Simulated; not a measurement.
BiSe2: balancing the decomposition

Method: DFT PBE, scalar-relativistic, plane waves, PAW. All cells share a 420 eV cutoff and Γ-centred k meshes spaced at most about 0.3 Å⁻¹ (about 0.25 or finer for metals, 2π included). No spin polarisation.

Energies over the elements count from the elements' standard structures at the same level, with no fitted energy shifts.

These are static total energies at zero pressure. Weakly bound directions are ill-defined at this level, which has no dispersion term (Bi2Se3 R-3m). These runs have no spin–orbit coupling, which can matter for Bi. In BiSe2 P4/mmm an odd number of electrons in the primitive cell allows no gap without spin; a larger cell or a magnetic state could open one. The reference form of Se is held partly by dispersion forces, which this level lacks.

A trial structure of BiSe2 (reached from: random cell; relaxed: space group P4/mmm (No. 123), a = 4.683 Å, c = 3.944 Å) has a formation energy of 0.053 eV/atom. At its composition the lowest mixture among the elements and 7 reference phases computed alike (others may be missing) consists of these:

```
        phase             source  ΔE_f (eV/atom)
   Se (solid)            element           0.000
Bi2Se3 (R-3m)  Materials Project          -0.392
```

**Question.** Write the balanced decomposition and find its energy per atom, per formula unit and per mole of formula units.

**Answer.** Balancing Bi and Se gives 2 BiSe2 → Se + Bi2Se3. The left side holds 6 atoms, and the products take 1/6 (Se) and 5/6 (Bi2Se3) of them. The mixture therefore lies at 1/6 × (0.000) + 5/6 × (-0.392) = -0.327 eV/atom. The reaction energy is -0.327 − (0.053) = -0.380 eV/atom. Times 3 atoms that is -1.140 eV per BiSe2, and times 96.485 it is -110 kJ per mole of BiSe2. Decomposition is downhill, so the trial structure is unstable against this mixture.
